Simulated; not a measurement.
FeBiO$_{3}$:
```xyz
10
Lattice="2.7877 1.6095 4.6652 -2.7877 1.6095 4.6652 0.0000 -3.2190 4.6652" Properties=species:S:1:pos:R:3 pbc="T T T"
Fe     0.0000     0.0000     0.2953
Fe     0.0000     0.0000     7.2931
Bi     0.0000     0.0000    10.3349
Bi     0.0000     0.0000     3.3371
O     -1.3213    -0.7628     8.7559
O      0.0000     1.5257     8.7559
O      1.3213    -0.7628     8.7559
O      1.4665     0.8467     6.4233
O      0.0000    -1.6933     6.4233
O     -1.4665     0.8467     6.4233
```
The run is spin-polarised; directions of the spins, atom by atom: ↓ ↑ 0 0 0 0 0 0 0 0.

Relaxed with PBEsol.

Question: Give the Bader charges and basin volumes of the independent atoms, PBEsol in a plane-wave PAW code.

Answer: 

| atom | Bader charge (e) | Bader volume (Å³) |
|---|---|---|
| Fe1 | +1.65 | 7.9 |
| Bi3 | +1.82 | 18.9 |
| O5 | -1.16 | 12.0 |

Space group R3m. The first step of the workflow began from a Materials Project structure, measured or hypothetical; the Crystallography Open Database copy checked does not list it. It is not the phase usual at ambient conditions (space group No. 161). The PBEsol relaxation kept the symmetry of its start, as lowered by the spin order; its stability against distortions is not shown here. Spin order of the final state: antiferromagnetic, chosen from 5 collinear starts compared on coarse meshes (ties went to the first, and starts can fall back to one state), not a proven ground state. No Hubbard U is applied. Spin–orbit coupling is left out wherever it is not named.

Potentials: the later of the program's two PAW sets.
